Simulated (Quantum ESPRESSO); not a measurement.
## Band energies of GaAs

```
CELL_PARAMETERS angstrom
      3.99095     0.00000     0.00000
     -1.99548     3.45627     0.00000
      0.00000     0.00000     6.57155
ATOMIC_POSITIONS crystal
  Ga 0.33333 0.66667 0.00000
  Ga 0.66667 0.33333 0.50000
  As 0.33333 0.66667 0.37400
  As 0.66667 0.33333 0.87400
```

norm-conserving PBE (stringent potentials; Quantum ESPRESSO, 114 Ry, scalar-relativistic); path ΓMKΓALHA,LM,KH; energies in eV from the valence-band maximum.

```csv
k (1/Å),point,band 40,band 41,band 42,band 43,band 44,band 45,band 46,band 47
0.00,Γ,-1.26,-1.26,-0.18,0.00,0.00,0.50,0.71,3.49
0.34,,-3.29,-2.61,-1.85,-0.67,-0.44,1.82,2.19,3.84
0.68,,-5.10,-4.27,-2.57,-1.93,-1.08,1.45,2.38,3.92
0.91,M,-5.84,-4.13,-2.73,-2.43,-1.22,1.32,2.31,3.80
1.04,,-5.85,-4.11,-3.00,-2.46,-1.56,1.81,2.76,3.39
1.43,K,-6.29,-4.55,-3.08,-3.08,-2.83,2.23,4.74,4.74
1.54,,-6.03,-4.45,-3.38,-2.76,-2.73,2.31,4.44,4.75
1.85,,-4.65,-4.05,-3.33,-1.73,-1.59,3.11,3.21,3.86
2.17,,-3.05,-2.44,-1.85,-0.57,-0.50,2.11,2.24,3.25
2.48,Γ,-1.26,-1.26,-0.18,0.00,0.00,0.50,0.71,3.49
2.60,,-1.22,-1.22,-1.01,-0.06,-0.06,0.76,1.21,3.55
2.96,A,-4.26,-0.72,-0.72,-0.72,-0.72,1.44,1.44,4.31
3.26,,-4.52,-2.06,-2.06,-1.17,-1.17,2.42,2.42,4.12
3.67,,-6.30,-2.33,-2.33,-1.98,-1.98,1.48,1.48,3.24
3.87,L,-6.74,-2.21,-2.21,-2.10,-2.10,1.30,1.30,2.93
3.98,,-6.73,-2.50,-2.50,-2.00,-2.00,1.48,1.48,3.07
4.29,,-6.72,-3.75,-3.75,-1.78,-1.78,2.06,2.06,4.80
4.40,H,-6.74,-3.86,-3.86,-1.75,-1.75,2.07,2.07,4.75
4.66,,-6.41,-3.33,-3.33,-1.96,-1.96,2.27,2.27,4.78
4.92,,-5.36,-2.37,-2.37,-2.16,-2.16,2.85,2.85,3.99
5.18,,-4.43,-1.85,-1.85,-1.13,-1.13,2.57,2.57,3.79
5.44,A,-4.26,-0.72,-0.72,-0.72,-0.72,1.44,1.44,4.31
5.44,L,-6.74,-2.21,-2.21,-2.10,-2.10,1.30,1.30,2.93
5.73,,-6.10,-3.69,-2.62,-2.09,-1.42,1.42,1.58,3.82
5.92,M,-5.84,-4.13,-2.73,-2.43,-1.22,1.32,2.31,3.80
5.92,K,-6.29,-4.55,-3.08,-3.08,-2.83,2.23,4.74,4.74
6.40,H,-6.74,-3.86,-3.86,-1.75,-1.75,2.07,2.07,4.75
```

The PBE gap is direct, 0.50 eV at Γ.

Spin-orbit splittings are left out.

Geometry relaxed with PBEsol.

This is not the ordinary phase of the substance; no match was found in the copy of COD used, and its stability was not checked.
